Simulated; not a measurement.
AgBr:
```
CELL_PARAMETERS angstrom
      0.00000     2.89240     2.89240
      2.89240     0.00000     2.89240
      2.89240     2.89240     0.00000
ATOMIC_POSITIONS crystal
  Ag 0.50000 0.50000 0.50000
  Br 0.00000 0.00000 0.00000
```

Tensor components refer to the Cartesian frame of this cell.

**Question.** Give the high-frequency dielectric tensor and the Born effective charge tensors of the independent atoms from DFPT, r²SCAN (plane waves, PAW).

**Answer.** 
ε∞:
```
5.23  0.00  0.00
0.00  5.23  0.00
0.00  0.00  5.23
```
Z* of atom 1 (Ag), rows: field, columns: displacement, in e:
```
1.48  0.00  0.00
0.00  1.48  0.00
0.00  0.00  1.48
```
Z* of atom 2 (Br), rows: field, columns: displacement, in e:
```
-1.48   0.00   0.00
 0.00  -1.48   0.00
 0.00   0.00  -1.48
```

Static charges for comparison (Bader): Ag1 +0.54, Br2 -0.54 e. Born charges measure polarisation by displacement and can exceed these by far.

Space group Fm-3m (rock salt). The r²SCAN relaxation kept the symmetry of its start. The run is not spin-polarised. Spin–orbit coupling is left out wherever it is not named.

Potentials: the later of the program's two PAW sets.
